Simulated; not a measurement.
An input and the part of its output that reports the observables at the nuclei.

The start is a structure deposited in the COD.

```yaml
crystal:
  lattice:
    - [1.964960744, 1.1344706145, 9.1426638165]
    - [-1.964960744, 1.1344706145, 9.1426638165]
    - [0.0, -2.268941229, 9.1426638165]
  atoms:
    - { symbol: Bi, position: [0.601, 0.601, 0.601] }
    - { symbol: Bi, position: [0.399, 0.399, 0.399] }
    - { symbol: Se, position: [0.794, 0.794, 0.794] }
    - { symbol: Se, position: [0.206, 0.206, 0.206] }
    - { symbol: Se, position: [0.0, 0.0, 0.0] }
kpoints:
  mp_grid: { grid: [14, 14, 14] }
scf:
  occupations: { method: fermi_dirac, width: 0.05 }
hamiltonian:
  xc: pbe
  pseudopotentials: { kind: paw }
output:
  forces: true
  stress: true
  populations: true
  efg: { quadrupole_moments_barn: { Bi: -0.516 }, contact_densities: true }
relax:
  f_tol: 0.02
  max_steps: 60
```

```sh
dft run input.yaml --threads 1 --pin off --max-ram 3072MiB --backend cpu --events-out ev --progress --plain --runs-dir out
```

The run relaxes the ions first, and the block belongs to the relaxed positions.

Of the output, the block on the nuclei alone is shown; the set-up, the SCF iterations, energies, forces and stress are cut.

```
--- PAW observables at the nuclei: V_zz in 10²¹ V/m², potentials from the cell's mean, atoms counted from 1 ---
  atom   1  Bi V_zz =    +2.534794   η = 0.0000   by run symmetry: allowed   C_q = -31.6262 MHz
            electrostatic potential = -17831.089323 V   contact ρ = 17906671.081564 e/Å³
  atom   2  Bi V_zz =    +2.534794   η = 0.0000   by run symmetry: allowed   C_q = -31.6262 MHz
            electrostatic potential = -17831.089323 V   contact ρ = 17906671.081564 e/Å³
  atom   3  Se V_zz =    +4.214549   η = 0.0000   by run symmetry: allowed
            electrostatic potential = -4714.704985 V   contact ρ = 262898.340449 e/Å³
  atom   4  Se V_zz =    +4.214549   η = 0.0000   by run symmetry: allowed
            electrostatic potential = -4714.704985 V   contact ρ = 262898.340449 e/Å³
  atom   5  Se V_zz =    +9.427372   η = 0.0000   by run symmetry: allowed
            electrostatic potential = -4714.834433 V   contact ρ = 262888.301300 e/Å³
```

The relaxation (4 steps) took 3.6 min of wall time (3.5 min of CPU time) and 1.5 GiB at its peak, on 1 thread of Intel Xeon 6975P-C (Granite Rapids) (x86_64; 16 cores open to the job, memory cap 3.0 GiB, no GPU), a shared host with a load of 0.5 a core.

At this cell the PBE pressure is 12 GPa, so with PBE the cell would grow if it were relaxed. The entry's cell may itself be off. With no gap above 0.1 eV, as in a metal, the gradients can converge slowly in k. Spin–orbit coupling is left out, which by the program's warning shifts gradients at and beside heavy atoms such as Bi by some per cent, and by up to a factor of two. Semilocal functionals make gaps too small and can close them, so the real compound need not be a metal.
